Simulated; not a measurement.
GeS:
Space group Pnma (No. 62); a = 10.1926 Å, b = 3.6421 Å, c = 4.0903 Å, α = β = γ = 90.00°

```csv
atom,site,symmetry,x,y,z
Ge,4c,.m.,0.1187,0.2500,0.1188
S,4c,.m.,0.3529,0.2500,0.0066
```

This is the LDA-relaxed structure.

Q: All from plane-wave PAW LDA, unless another level is named. Predict the Bader charges.

A: Ge +0.79, S -0.79 e.

The cell was relaxed with LDA under the symmetry of its start. A crystal of weakly bound layers computed without a dispersion correction: the cell and the soft elastic constants depend strongly on that.

Potentials: the later of the program's two PAW sets.
